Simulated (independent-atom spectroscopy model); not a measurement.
Model calculation of the angle-resolved photoelectron peak ratio of a uniform film on a substrate, with effective attenuation lengths from TPP-2M inelastic mean free paths (nominal band gaps) corrected for elastic scattering by the single-scattering albedo, Dirac-Hartree-Slater cross sections, magic-angle geometry in the dipole approximation. Angles are from the surface normal. Film GaN (5.77 g/cm³) on Si (2.33 g/cm³), photon energy 1486.7 eV, peaks Ga 2p3/2 (film) and Si 2s (substrate).

Attenuation lengths: 0.730 nm for the film peak in the film, 2.06 nm for the substrate peak in the film and 2.75 nm in the substrate.

Q: The model is R = R∞·[1 − exp(−d/(L_f cos θ))]/exp(−d/(L_s cos θ)), with L_f and L_s the lengths of the film and substrate peaks in the film, and R∞ = 4.911 the ratio of the two bulk signals. How thick is the film?

```
emission angle (°)  film/substrate ratio
                 0                  3.97
                10                  4.03
                20                  4.21
                30                  4.54
                40                  5.09
                45                  5.49
                50                  6.01
                55                  6.71
```

A: d = 0.65 nm. At normal emission 1 − exp(−d/L_f) = 0.590 and exp(−d/L_s) = 0.730, which gives R ≈ 3.97.
